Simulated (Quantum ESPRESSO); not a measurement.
Field gradients of BaClF from the PAW reconstruction of the field gradient on a scalar-relativistic PBE ground state (a modified build of Quantum ESPRESSO, JTH datasets). The input of pw.x:

```
&CONTROL
  calculation = 'scf'
  prefix = 'x'
  pseudo_dir = './pseudo'
  outdir = './out'
  tprnfor = .true.
/
&SYSTEM
  ibrav = 0
  nat = 6
  ntyp = 3
  ecutwfc = 50
  ecutrho = 200
  occupations = 'fixed'
  nbnd = 28
/
&ELECTRONS
  conv_thr = 1e-11
/
ATOMIC_SPECIES
Cl 35.450 Cl.GGA_PBE-JTH.UPF
F 18.998 F.GGA_PBE-JTH.UPF
Ba 137.327 Ba.GGA_PBE-JTH.UPF
CELL_PARAMETERS angstrom
    4.415800000000     0.000000000000     0.000000000000
    0.000000000000     4.415800000000     0.000000000000
    0.000000000000     0.000000000000     7.248000000000
ATOMIC_POSITIONS crystal
Cl     0.500000000000     0.000000000000     0.646936475800
Cl     0.000000000000     0.500000000000     0.353063524200
F      0.000000000000     0.000000000000     0.000000000000
F      0.500000000000     0.500000000000     0.000000000000
Ba     0.500000000000     0.000000000000     0.206388517700
Ba     0.000000000000     0.500000000000     0.793611482300
K_POINTS automatic
5 5 3 0 0 0
```
The cell was made here from an entry of the Crystallography Open Database (unchecked): atoms relaxed with PBE in the measured cell (PBE without dispersion, pw.x of Quantum ESPRESSO, symmetry kept).  Stability against distortions was not tested.

Vzz is the sum of three terms, each taken along its main axis: the smooth valence density, the ions (nucleus and frozen core) with the augmentation charges of all other spheres, and the all-electron minus smooth density in the atom's own sphere. The split hangs on the datasets.  Cores are frozen. Against all-electron runs on small test molecules, this scheme's |Vzz| missed by −3 to −9 % on Cl, −6 to +4 % (−29 % in KF) on F. Ba had no test against all-electron runs. Spin–orbit coupling is left out, a limit on Ba.

| site | smooth valence density | ions and other spheres | own sphere | Vzz (a.u.) |
|---|---|---|---|---|
| Cl (atoms 1, 2) | -0.071 | 0.062 | [?] | [?] |
| F (atoms 3, 4) | 0.110 | -0.106 | [?] | [?] |
| Ba (atoms 5, 6) | 0.028 | -0.028 | [?] | [?] |

**Question.** Fill in the missing entries.

**Answer.** 
- Cl (atoms 1, 2), own sphere: -0.122
- Cl (atoms 1, 2), Vzz (a.u.): -0.132
- F (atoms 3, 4), own sphere: 0.022
- F (atoms 3, 4), Vzz (a.u.): 0.026
- Ba (atoms 5, 6), own sphere: -0.030
- Ba (atoms 5, 6), Vzz (a.u.): -0.031
